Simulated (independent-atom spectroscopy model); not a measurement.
X-ray reflectivity of WSe₂ / GaAs

Simulated: specular X-ray reflectivity by Parratt recursion with Névot-Croce roughness and Henke factors; no beam divergence or background; θ is the grazing angle of incidence, not 2θ. Photon energy 8047.8 eV; layers from the top.

```
layer  density (g/cm³)  thickness (nm)  roughness of its top (nm)
 WSe₂              8.9            21.2                       0.33
 GaAs             5.32       substrate                       0.47
```

```
θ (°)  log₁₀ R
  0.1    -0.01
 0.15    -0.02
  0.2    -0.03
 0.25    -0.04
  0.3    -0.07
 0.35    -0.12
  0.4    -0.40
 0.45    -1.19
  0.5    -1.11
 0.55    -1.75
  0.6    -1.82
 0.65    -1.74
  0.7    -2.17
 0.75    -2.53
  0.8    -2.25
 0.85    -2.37
  0.9    -2.88
 0.95    -2.88
    1    -2.67
 1.05    -2.86
  1.1    -3.34
 1.15    -3.22
  1.2    -3.05
 1.25    -3.25
  1.3    -3.70
 1.35    -3.55
  1.4    -3.39
 1.45    -3.58
  1.5    -3.99
 1.55    -3.86
  1.6    -3.70
 1.65    -3.87
  1.7    -4.25
 1.75    -4.15
  1.8    -3.99
 1.85    -4.13
  1.9    -4.49
 1.95    -4.44
    2    -4.27
 2.05    -4.38
```

The reflectivity stays below one half from 0.4° on. Away from its ends the grid shows 9 minima deeper than 0.02 in log₁₀ R, and log₁₀ R is -4.4 at 2.05°.
